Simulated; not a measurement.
A starting guess for SrTiO3:

```yaml
crystal:
  lattice:
    - [-2.75550, 2.75550, 3.89800]
    - [2.75550, -2.75550, 3.89800]
    - [2.75550, 2.75550, -3.89800]
  atoms:
    - { symbol: Sr, position: [0.75000, 0.25000, 0.50000] }
    - { symbol: Sr, position: [0.25000, 0.75000, 0.50000] }
    - { symbol: O, position: [0.25000, 0.25000, 0.00000] }
    - { symbol: O, position: [0.75000, 0.75000, 0.00000] }
    - { symbol: Ti, position: [0.00000, 0.00000, 0.00000] }
    - { symbol: Ti, position: [0.50000, 0.50000, 0.00000] }
    - { symbol: O, position: [0.74510, 0.24510, 0.99020] }
    - { symbol: O, position: [0.24510, 0.25490, 0.50000] }
    - { symbol: O, position: [0.25490, 0.75490, 0.00980] }
    - { symbol: O, position: [0.75490, 0.74510, 0.50000] }
```

**Question.** What pressure and largest force component does PBEsol in a plane-wave PAW code find here?

**Answer.** -0.9 GPa and 0.01 eV/Å.

**Question.** Cell and atoms are relaxed under the start's symmetry. What changes?

**Answer.** The volume shrinks by 0.7 % and the energy changes by -1 meV/atom; space group I4/mcm. Structure at the end of this first relaxation, on a coarse k-mesh:
```yaml
crystal:
  lattice:
    - [-2.74363, 2.74363, 3.90424]
    - [2.74363, -2.74363, 3.90424]
    - [2.74363, 2.74363, -3.90424]
  atoms:
    - { symbol: Sr, position: [0.75000, 0.25000, 0.50000] }
    - { symbol: Sr, position: [0.25000, 0.75000, 0.50000] }
    - { symbol: O, position: [0.25000, 0.25000, 0.00000] }
    - { symbol: O, position: [0.75000, 0.75000, 0.00000] }
    - { symbol: Ti, position: [0.00000, 0.00000, 0.00000] }
    - { symbol: Ti, position: [0.50000, 0.50000, 0.00000] }
    - { symbol: O, position: [0.72537, 0.22537, 0.95074] }
    - { symbol: O, position: [0.22537, 0.27463, 0.50000] }
    - { symbol: O, position: [0.27463, 0.77463, 0.04926] }
    - { symbol: O, position: [0.77463, 0.72537, 0.50000] }
```

The workflow started from an entry of the Crystallography Open Database (COD), which files this formula under 2 space groups. It is not the phase usual at ambient conditions (space group No. 221). The cell was relaxed with PBEsol (later HSE06) under the symmetry of its start; whether a distortion lowers the energy is not shown. No spin polarisation was allowed.

Potentials: the later of the program's two PAW sets.
